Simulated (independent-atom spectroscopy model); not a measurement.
**Ion backscattering of DyNiO₃**

Material: DyNiO₃, density 8.537 g/cm³ (from a DFT-relaxed cell). Simulated ion backscattering from a thin film (Rutherford cross sections with L'Ecuyer screening, mean atomic weights, no energy loss or resonances); ideal resolution, and atoms about as light as the ion give no peak.

Conditions: 2 MeV ⁴He ions, scattering angle 160°.

```tsv
energy (keV)	assignment	relative intensity	kinematic factor	cross section (b/sr)
742	O	4.0	0.3708	0.0780
1534	Ni	18.0	0.7672	1.07
1818	Dy	100.0	0.9089	5.91
```

**Question.** How do the shares of the listed intensity compare with the atomic fractions?

**Answer.** Dy: 82.0 % of the intensity, 20.0 % of the atoms; Ni: 14.8 % of the intensity, 20.0 % of the atoms; O: 3.2 % of the intensity, 60.0 % of the atoms. The Rutherford cross section grows roughly as Z².
